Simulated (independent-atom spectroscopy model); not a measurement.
**YSeF: calculated X-ray and electron spectroscopy data**

Density 4.861 g/cm³ (from a cell in the Crystallography Open Database); formula mass 187 g/mol; mass fractions Y 47.6 %, Se 42.3 %, F 10.2 %.

**Microprobe k-ratios.** Simulated microprobe data: single-scattering Monte Carlo (8000 tracks, Dirac elastic cross sections, Joy-Luo stopping), k-ratios against notional pure-element standards, absorption on the way out, no fluorescence or Coster-Kronig feeding. H to Be give no line. Absorption of lines under 1 keV comes from tables that are poor there, so their k-ratios are uncertain by tens of per cent; lines near an edge of the matrix are ill-defined too.

Beam 25 keV at normal incidence, take-off angle 52.5°.

| line | mass share (%) | k-ratio | k / mass fraction | escaping fraction | mean depth (nm) |
| --- | --- | --- | --- | --- | --- |
| Y Lα | 47.6 | 0.300 | 0.63 | 0.43 | 870 |
| Se Lα | 42.3 | 0.337 | 0.80 | 0.49 | 890 |
| F Kα | 10.2 | 0.0284 | 0.28 | 0.13 | 930 |

**Electron backscattering and penetration.** Simulated by single-scattering Monte Carlo in a thick homogeneous target (6000 tracks per energy, so values carry statistical noise): Dirac partial-wave elastic cross sections of free atoms and continuous slowing down by the Joy-Luo formula, without straggling or secondary electrons. Tracks are followed down to 3 % of the beam energy or 100 eV, whichever is larger.

Beam tilt 45° from the normal.

| beam (keV) | backscatter coefficient | mean exit energy / beam energy | depth holding 99 % of tracks (nm) | median deposition depth (nm) | radius holding 90 % of exits (nm) |
| --- | --- | --- | --- | --- | --- |
| 5 | 0.41 | 0.73 | 190 | 53 | 120 |
| 10 | 0.43 | 0.74 | 580 | 160 | 340 |
| 30 | 0.43 | 0.75 | 3500 | 1000 | 2200 |

Cost: of two timed runs behind this (inputs of 12 atoms), the shorter took 1.2 s of wall time and the longer 1.3 s, on one thread of Intel Xeon at 2.6 GHz (Ice Lake). The hosts were shared with other jobs.
